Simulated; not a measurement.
YB:
```
CELL_PARAMETERS angstrom
      3.29170     0.00000     0.00000
     -1.64585     2.85070     0.00000
      0.00000     0.00000    34.00000
ATOMIC_POSITIONS crystal
  B  0.33333 0.66667 0.50000
  B  0.66667 0.33333 0.50000
  Y  0.00000 0.00000 0.55527
  Y  0.00000 0.00000 0.44473
```
Free-standing layer in the xy plane with vacuum along z and no interaction between images.

Relaxed with PBE.

**Question.** Tabulate the total density of states from DFT-PBE with PAW potentials.

**Answer.** States/eV per cell of 4 atoms, means over 0.25 eV bins, energy of the bin centre from the Fermi level.

```tsv
E (eV)	total
-7.85	0.56
-7.60	0.31
-7.35	0.14
-7.10	0.03
-6.85	0.73
-6.60	1.04
-6.35	0.70
-6.10	0.59
-5.85	0.52
-5.60	0.46
-5.35	0.42
-5.10	0.38
-4.85	0.54
-4.60	0.93
-4.35	1.04
-4.10	1.09
-3.85	1.22
-3.60	1.17
-3.35	1.39
-3.10	1.58
-2.85	2.07
-2.60	2.06
-2.35	2.05
-2.10	2.35
-1.85	2.08
-1.60	1.47
-1.35	2.51
-1.10	2.05
-0.85	2.36
-0.60	3.89
-0.35	1.36
-0.10	2.21
0.15	4.00
0.40	3.12
0.65	4.25
0.90	3.25
1.15	1.28
1.40	1.26
1.65	1.94
1.90	2.40
2.15	2.09
2.40	2.36
2.65	4.04
2.90	2.97
3.15	3.09
```

Space group P6/mmm (hexagonal MBene M2B2-type). The layer was typed in or built on a layer type; whether it exists free-standing was not checked. Symmetry was held in the PBE relaxation; whether a distortion lowers the energy is not shown. No spin polarisation was allowed. Spin–orbit coupling is left out wherever it is not named.

Potentials: the later of the program's two PAW sets.
